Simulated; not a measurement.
Here is the system:

Nb₂AlB₂:
```
CELL_PARAMETERS angstrom
      1.57269    -5.81007     0.00000
      1.57269     5.81007     0.00000
      0.00000     0.00000     3.31058
ATOMIC_POSITIONS crystal
  Al 0.00000 0.00000 0.00000
  Nb 0.35800 0.64200 0.50000
  Nb 0.64200 0.35800 0.50000
  B  0.21042 0.78958 0.00000
  B  0.78958 0.21042 0.00000
```

This is the r²SCAN-relaxed structure.

### Question
All from DFT-r²SCAN with PAW potentials, unless another level is named. Give the electronic character.

### Answer
metallic (no gap).

### Question
And the formation energy from the elements (no fitted shifts)?

### Answer
-0.59 eV/atom.

### Question
Next, the density of states at the Fermi level?

### Answer
0.80 states/eV per atom (mean over ±0.08 eV).

Space group Cmmm. The start of the workflow was typed in or built on a structure type; neither database checked (COD, Materials Project) lists it. Whether it is the stable phase at ambient conditions was not checked. The r²SCAN relaxation kept the symmetry of its start; whether a distortion lowers the energy is not shown. The run is not spin-polarised. The references are the lowest solids computed at this level, not always the standard phases. Spin–orbit coupling is left out wherever it is not named.

Potentials: the earlier of the program's two PAW sets. The files were generated under PBE; for other functionals the program regenerates the frozen cores, and for LDA and PBEsol the local potential too.
